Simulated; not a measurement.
Q: Monolayer Au (flat triangular-type, P6/mmm in the vacuum cell, 1 atoms) is relaxed with the unnamed program at the PBE level (PAW). What in-plane lattice constant results?

A: a = 2.741 Å.

Electronic character: metallic. Work function: 5.50 eV. Gap with spin–orbit coupling: none.

The layer was typed in or built on a layer type; whether it exists free-standing was not checked. It is flat by the symmetry kept. Symmetry was held in the PBE relaxation; its stability against distortions is not shown here. Spin–orbit coupling is left out wherever it is not named.

Potentials: the later of the program's two PAW sets.
